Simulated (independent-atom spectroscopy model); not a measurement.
X-ray fluorescence of Al₆Ru

Material: Al₆Ru, density 4.028 g/cm³ (from a DFT-relaxed cell). Simulated primary fluorescence of a thick homogeneous sample (Sherman equation, xraylib cascade cross sections); no secondary enhancement or detector response. Only a fixed set of main lines is modelled (Kα, Kβ; from Sc Lℓ, Lη, Lα, Lβ1-4,6,15, Lγ1-3; from Gd Mα and Mβ, which are rough), and Siegbahn partners within 80 eV are merged at their weighted mean. Lines under 1 keV or 0.3 % are left out.

Input settings:

```yaml
task: "xrf"
elements: ["Al", "Ru"]
counts: [6, 1]
density: 4.028   # g/cm^3
photon_energy: 30.0   # keV
incidence_angle: 90   # deg
take_off_angle: 30   # deg
```

Conditions: 30 keV photons, incidence 90°, take-off 30° from the surface.

| energy (keV) | assignment | relative intensity | depth (μm) |
| --- | --- | --- | --- |
| 19.150 | Ru Kα2 | 52.1 | 81 |
| 19.279 | Ru Kα1 | 100.0 | 82 |
| 21.649 | Ru Kβ1,3 | 31.4 | 98 |
| 22.074 | Ru Kβ2 | 5.2 | 100 |

The depth is the 1/e sampling depth of each line in this geometry.

No peak is listed for Al: its lines are not excited, lie outside the range or fall under the cut.
